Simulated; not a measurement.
ScP₄Si₂:
```xyz
7
Lattice="3.5662 0.0000 0.0000 -1.7831 3.0884 0.0000 0.0000 0.0000 45.0000" Properties=species:S:1:pos:R:3 pbc="T T F"
P      0.0000     2.0589    17.7497
Si     1.7831     1.0295    18.7196
P      1.7831     1.0295    20.9265
Sc     0.0000     0.0000    22.5000
P      0.0000     2.0589    24.0735
Si     0.0000     2.0589    26.2804
P      1.7831     1.0295    27.2503
```
The layer is periodic in x and y and isolated along z.

Relaxed with r²SCAN+D4. Special points in fractions of this cell's reciprocal vectors: Γ (0.000, 0.000, 0.000); M (0.500, 0.000, 0.000); K (0.333, 0.333, 0.000).

### Question
List the band energies nearest the Fermi level at these points for r²SCAN+D4 in a plane-wave PAW code.

### Answer
In eV from the Fermi level; about four levels below and three above (degenerate sets whole), none deeper than 8.9 eV; points with the same levels are listed once.

```csv
k,below,above
Γ,-1.23 -1.23 -1.08 -0.52 -0.52,1.42 1.42 1.68
M,-2.97 -1.60 -0.91 -0.79,0.15 0.94 1.78
K,-2.69 -1.71 -1.16 -1.16,2.83 2.83 3.24
```

Space group P-3m1 (MA2Z4 (octahedral core, outer Z over the far inner Z)-type). The layer was typed in or built on a layer type; whether it exists free-standing was not checked. The cell was relaxed with r²SCAN+D4 under the symmetry of its start; whether a distortion lowers the energy is not shown. The workflow began spin-polarised and lost its moments.

Potentials: the later of the program's two PAW sets.
